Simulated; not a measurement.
NaTl2GaF6 in space group Fm-3m (No. 225; Na on 4b, Tl on 8c, Ga on 4a, F on 24e) under volume change, r²SCAN (plane waves, PAW), atoms relaxed at each volume in a cell held cubic.

| V (Å³/atom) | E − E(relaxed) (meV/atom) | P (GPa) | gap on the k-mesh (eV) |
|---|---|---|---|
| 13.499 | 24.2 | 6.43 | 4.74 |
| 13.944 | 10.0 | 3.88 | 4.81 |
| 14.389 | 2.3 | 1.75 | 4.85 |
| 14.834 | 0.0 | 0.01 | 4.89 |
| 15.279 | 2.0 | -1.41 | 4.92 |
| 15.724 | 7.6 | -2.58 | 4.94 |
| 16.169 | 16.2 | -3.53 | 4.97 |

Task: What does a third-order Birch–Murnaghan fit give for V₀, B₀ and B′?

Result: V₀ = 14.84 Å³/atom, B₀ = 52.3 GPa, B′ = 5.6.

Task: How does the gap respond to pressure near equilibrium?

Result: dE_g/d ln V ≈ 1.2 eV, so dE_g/dP = −(dE_g/d ln V)/B₀ ≈ -22 meV/GPa (for the gap sampled on this mesh).

The first step of the workflow began from a Materials Project structure, measured or hypothetical; the Crystallography Open Database copy checked does not list it. Its standing as an ambient phase is unchecked. The r²SCAN relaxation kept the symmetry of its start; whether a distortion lowers the energy is not shown. Scalar-relativistic: spin–orbit coupling is off unless named, which matters more the heavier the elements.

Potentials: the later of the program's two PAW sets.
